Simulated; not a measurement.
Ba (nearly bcc (W type), Cmcm) under volume change, PBEsol (plane waves, PAW), shape and atoms relaxed at each volume.

```csv
V (Å³/atom),E − E(relaxed) (meV/atom),P (GPa)
52.952,(withheld),(withheld)
54.697,6.5,0.62
56.443,1.6,0.29
58.189,0.0,0.00
59.934,(withheld),(withheld)
61.680,5.6,-0.50
63.426,12.2,-0.71
```

Question: Complete the blanks.

Answer: 
- 52.952, E − E(relaxed) (meV/atom): 15.3
- 52.952, P (GPa): 0.99
- 59.934, E − E(relaxed) (meV/atom): 1.5
- 59.934, P (GPa): -0.26

Question: What does a third-order Birch–Murnaghan fit give for V₀, B₀ and B′?

Answer: V₀ = 58.19 Å³/atom, B₀ = 9.3 GPa, B′ = 2.7.

The cell lies within 0.08 Å of space group Im-3m (bcc (W type)), so the lower symmetry may be a remainder of the relaxation. The PBEsol relaxation kept the symmetry of its start. Scalar-relativistic: spin–orbit coupling is off unless named, which matters more the heavier the elements.

Potentials: the earlier of the program's two PAW sets. The files were generated under PBE; for other functionals the program regenerates the frozen cores, and for LDA and PBEsol the local potential too.
